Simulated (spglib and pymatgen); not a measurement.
**TlBiS₂: one structure**

```
TlBiS2
1.0
    2.06152     1.19022     7.40733
   -2.06152     1.19022     7.40733
    0.00000    -2.38044     7.40733
Tl Bi S
1 1 2
Direct
  0.50000   0.50000   0.50000
  0.00000   0.00000   0.00000
  0.26311   0.26311   0.26311
  0.73689   0.73689   0.73689
```

Problem. Give the reciprocal lattice vectors (with 2π) and the volume of the Brillouin zone.

Solution. rows in 1/Å:
```
 1.5239   0.8798   0.2827
-1.5239   0.8798   0.2827
 0.0000  -1.7597   0.2827
```

Zone volume 2.275 Å⁻³.

Problem. How many irreducible k-points remain of a Γ-centred 10×10×10 mesh, with time reversal?

Solution. 116 of 1000.

Coordinates from mp-554310 of the Materials Project (computed, not measured). Worked out with spglib and pymatgen to 0.01 Å.
